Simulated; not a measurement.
Simulated powder pattern, Co Kα, λ = 1.79026 Å (kinematic, ideal powder, no thermal factors, no anomalous dispersion; the 30 strongest lines at most, above 1 %, up to 2θ = 90°):

| 2θ (°) | I/Imax (%) |
|---|---|
| 33.98 | 24 |
| 39.43 | 100 |
| 56.99 | 60 |
| 68.04 | 9.1 |
| 71.51 | 18 |
| 84.87 | 8.3 |

The pattern belongs to a structure relaxed with PBEsol (plane waves, PAW).

Problem. Which compound is it?
A. KF, rock salt
B. CaSe, rock salt
C. LiBr, rock salt
D. LiH, rock salt

Solution. A, KF, rock salt

Problem. Give the lattice parameters.

Solution. a = 5.307 Å.

Space group Fm-3m (rock salt). Symmetry was held in the PBEsol relaxation.

Potentials: the later of the program's two PAW sets.
